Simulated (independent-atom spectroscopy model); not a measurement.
Simulated ion backscattering from a thin film (Rutherford cross sections with L'Ecuyer screening, mean atomic weights, no energy loss or resonances); ideal resolution, and atoms about as light as the ion give no peak. Conditions: 2.3 MeV ⁴He ions, scattering angle 120°.

Question: Every element of the compound shows at least one peak. Which elements are present, and in what ratio?

```csv
energy (keV),relative intensity
1495,5.9
1875,100.0
2009,23.2
```

In this model the signal per atom, relative to the largest, is 0.127 for the peak at 1495, 0.479 for the peak at 1875, 1.00 for the peak at 2009.

Answer: YCo₉Si₂. Assignments: 1495 Si, 1875 Co, 2009 Y. Intensity over signal per atom gives Si 5.9/0.127 ≈ 46, Co 100.0/0.479 ≈ 210, Y 23.2/1.00 ≈ 23, in the ratio 2 : 9 : 1.
